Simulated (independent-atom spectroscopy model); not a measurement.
## Ion backscattering of Mn₄Te₃Se

Material: Mn₄Te₃Se, density 6.432 g/cm³ (from a DFT-relaxed cell). Calculated for a thin film: kinematic factor at the mean atomic weight, Rutherford cross section in the laboratory frame with L'Ecuyer screening, area = atoms × cross section. Energy loss, isotope splitting and nuclear resonances are left out, resolution is ideal, and atoms about as light as the ion give no peak.

Input settings:

```yaml
task: "rbs"
elements: ["Mn", "Te", "Se"]
counts: [4, 3, 1]
density: 6.432   # g/cm^3
ion: "He"
ion_energy: 1.5   # MeV
scattering_angle: 160   # deg
```

Conditions: 1.5 MeV ⁴He ions, scattering angle 160°.

```
energy (keV)  assignment  relative intensity  kinematic factor  cross section (b/sr)
        1130          Mn                30.8            0.7534                  1.51
        1232          Se                14.3            0.8214                  2.80
        1328          Te               100.0            0.8854                  6.52
```

Q: How do the shares of the listed intensity compare with the atomic fractions?

A: Te: 68.9 % of the intensity, 37.5 % of the atoms; Mn: 21.2 % of the intensity, 50.0 % of the atoms; Se: 9.8 % of the intensity, 12.5 % of the atoms. The Rutherford cross section grows roughly as Z².
